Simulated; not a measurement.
Map of one atom of the cell for YN (rock salt)

Starting cell, YN (rock salt):

```xyz
4
Lattice="0.0000 4.9060 4.9060 2.4530 0.0000 2.4530 2.4530 2.4530 0.0000" Properties=species:S:1:pos:R:3 pbc="T T T"
N      0.0000     0.0000     0.0000
N      0.0000     2.4530     2.4530
Y      2.4530     2.4530     2.4530
Y      2.4530     4.9060     4.9060
```

Two-dimensional scan of atom 1 (N, nearest neighbour Y at 2.453 Å; its periodic images, 3.5 Å or more away, move with it): u runs along (0.707, 0.707, 0.000), v along (0.000, 0.000, 1.000) (Cartesian). Cell and other atoms are fixed.

Computed with PBE (plane waves to 420 eV, PAW, scalar-relativistic). k mesh 9×9×9 (Γ-centred), Fermi-Dirac smearing 0.05 eV. The energy includes the smearing's −TS. Points where atoms come too close for the PAW data are left out (x in tables, blank in figures). Fu and Fv are the components of the force on the atom. The PAW data are the program's earlier set. YN is run without spin polarisation. YN was relaxed with its symmetry unable to fall. ΔE is measured from the undisplaced structure. Axes are in Å.

ΔE (meV/cell), with u across and v down:

```
v \ u   -0.810  -0.405  0.000  0.405  0.810
------  ------  ------  -----  -----  -----
-0.810       x       x      x      x      x
-0.405    1945     887    638    887   1945
0.000     1937     395      0    395   1937
0.405     1945     887    638    887   1945
0.810        x       x      x      x      x
```

Fu (eV/Å), with u across and v down:

```tsv
v \ u	-0.810	-0.405	0.000	0.405	0.810
-0.810	x	x	x	x	x
-0.405	3.91	1.41	0.00	-1.41	-3.91
0.000	5.52	2.17	0.00	-2.17	-5.52
0.405	3.91	1.41	0.00	-1.41	-3.91
0.810	x	x	x	x	x
```

Derived quantities:

Lowest place on the grid: u = 0.000 Å, v = 0.000 Å (0 meV/cell).

(A displaced cell: forces are minus the slopes of the energy, force constants its curvatures, and phonons follow from these.)
